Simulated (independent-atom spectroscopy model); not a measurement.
## Simulated characterisation of HfBi₂

Density 12.305 g/cm³ (from a DFT-relaxed cell); formula mass 596 g/mol; mass fractions Hf 29.9 %, Bi 70.1 %.

**Neutron scattering length density.** Computed from tabulated neutron scattering lengths and cross sections; absorption goes as the wavelength, and magnetic scattering is left out. The compound holds a resonant absorber, so the scattering length and the 1/v rule are uncertain.

Wavelength 6 Å.

- Scattering length density: 3.09 × 10⁻⁶ Å⁻²
- Critical q: 0.0125 Å⁻¹
- Absorption coefficient: 4.32 cm⁻¹
- Incoherent coefficient: 0.0325 cm⁻¹
- N × coherent cross section (no crystal structure): 0.322 cm⁻¹
- 1/e length, absorption and incoherent: 2.30 mm
- X-ray scattering length density at Cu Kα (rₑNΣf₁, Henke): 78.6 × 10⁻⁶ Å⁻²

**Ion backscattering.** Simulated ion backscattering from a thin film (Rutherford cross sections with L'Ecuyer screening, mean atomic weights, no energy loss or resonances); ideal resolution, and atoms about as light as the ion give no peak.

Conditions: 2 MeV ⁴He ions, scattering angle 170°.

| energy (keV) | assignment | relative intensity | kinematic factor | cross section (b/sr) |
| --- | --- | --- | --- | --- |
| 1830 | Hf | 37.7 | 0.9148 | 6.71 |
| 1854 | Bi | 100.0 | 0.9268 | 8.89 |
